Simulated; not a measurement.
Formation energy of PaAl2 (MoSi2-type structure)

Method: PBEsol, scalar-relativistic; collinear spin; PAW, 420 eV, 14×14×14 k-mesh, Gaussian smearing of 0.05 eV. The datasets are the program's generated set soft_2.

The cell came from substitution into a structure type; no database entry of this phase was matched, which doesn't show that none exists.

Symmetry: I4/mmm, No. 139, tetragonal system. The conventional cell has a = 3.054 Å, b = 3.054 Å, c = 12.279 Å, α = 90.00°, β = 90.00°, γ = 90.00°. Pa (site symmetry 4/mmm) has 4 Pa at 3.05 Å and 8 Al at 3.09 Å as nearest neighbours. Around Al (site symmetry 4mm) lie 8 Al at 2.77 to 3.05 Å and 4 Pa at 3.09 Å. (Shells end 15 % past the nearest neighbour.)

The elements were computed in their standard states with the same datasets, cutoff and functional (metals past bismuth relaxed, though not below 94.5 % of their measured volumes, the rest of the way estimated from pressure and bulk modulus). Absolute energies hang on the potentials; compare differences alone.

Energy of the relaxed cell (3 atoms, smearing extrapolated to zero): -14516.260 eV. Elements, in eV/atom: Pa -13466.883, Al -524.545.

What is the formation energy?

[-14516.260 − (1 × -13466.883 + 2 × -524.545)] / 3 = -0.10 eV/atom, or -9 kJ per mole of atoms.

The value is for 0 K, without zero-point energy. A negative value shows stability against the elements alone, not against other compounds or structures.

With 19 valence electrons in the calculation's cell and no magnetic order, the bands, two electrons each, can't all be full or empty: band theory demands a metal. (Only strong correlation, outside this picture, could make a Mott insulator of it.)

These numbers lack spin–orbit coupling. The run wasn't fully tested for a lower electronic state. The starting moments died out; a magnetic state reached from other starts isn't excluded.

Run time: the run behind this (3 atoms in its input, 2 SCF iterations) took 21 s (wall time) on 4 threads (processor not recorded). The program was a development build.
